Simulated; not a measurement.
Starting cell, VO2 (rutile):

```xyz
6
Lattice="4.5836 0.0000 0.0000 0.0000 4.5836 0.0000 0.0000 0.0000 2.8386" Properties=species:S:1:pos:R:3 pbc="T T T"
V      0.0000     0.0000     0.0000
V      2.2918     2.2918     1.4193
O      1.3752     1.3752     0.0000
O      3.6670     0.9166     1.4193
O      0.9166     3.6670     1.4193
O      3.2084     3.2084     0.0000
```

Scan: atom 6 (O, nearest neighbour V at 1.922 Å; its periodic images, 2.8 Å or more away, move with it) is displaced along Cartesian z, direction (0.000, 0.000, 1.000) in Cartesian axes, by s. The other atoms stay.

Method: PBE (plane waves to 420 eV, PAW, scalar-relativistic). k mesh 8×8×13 (Γ-centred), Fermi-Dirac smearing 0.05 eV. The energy includes the smearing's −TS. With partly filled bands, energies and forces of such displacements shift with the k mesh and the smearing. Relaxed VO2 ends ferromagnetic. This is a high-temperature form of VO2. VO2 is run spin-polarised and with no Hubbard U. VO2 was relaxed with its symmetry unable to fall. The magnetic order is the one the run started from; other orders were not tried. ΔE is measured from the undisplaced structure.

The scan covers s from -0.380 to 0.380 Å in 11 points.

Task: Is this a single well or a double well?

Result: A single well with its minimum at or next to zero displacement.

Task: Is the energy the same for equal positive and negative displacements?

Result: Even: the same for both signs. With its periodic images moving along, the atom's site symmetry in this cell is mm2.

Task: What force acts on the atom along the line at s = -0.380 Å?

Result: 3.04 eV/Å.

Task: What is the energy change at s = 0.380 Å?

Result: 495 meV/cell.

(A displaced cell: forces are minus the slopes of the energy, force constants its curvatures, and phonons follow from these.)
